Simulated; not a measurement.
Data:

TiGe$_{2}$:
```xyz
3
Lattice="-1.6876 1.6876 4.3213 1.6876 -1.6876 4.3213 1.6876 1.6876 -4.3213" Properties=species:S:1:pos:R:3 pbc="T T T"
Ti     0.0000     0.0000     0.0000
Ge     0.0000     0.0000     2.9182
Ge     0.0000     0.0000     5.7243
```

This is the PBE-relaxed structure.

**Question.** All from plane-wave PAW PBE, unless another level is named. Give the electronic character.

**Answer.** metallic (no gap).

**Question.** Next, the formation energy from the elements (no fitted shifts)?

**Answer.** -0.26 eV/atom.

**Question.** Predict the density of states at the Fermi level.

**Answer.** 0.90 states/eV per atom (mean over ±0.08 eV).

Space group I4/mmm (MoSi2 or CaC2 type). A made-up cell: these elements were put on the sites of a structure type; neither database checked (COD, Materials Project) lists it. COD files the formula under space group No. 70, so this cell is another polymorph or a model. Its standing as an ambient phase is unchecked. Symmetry was held in the PBE relaxation; whether a distortion lowers the energy is not shown. No spin polarisation was allowed. The references are the lowest solids computed at this level, not always the standard phases. Spin–orbit coupling is left out wherever it is not named.

Potentials: the later of the program's two PAW sets.
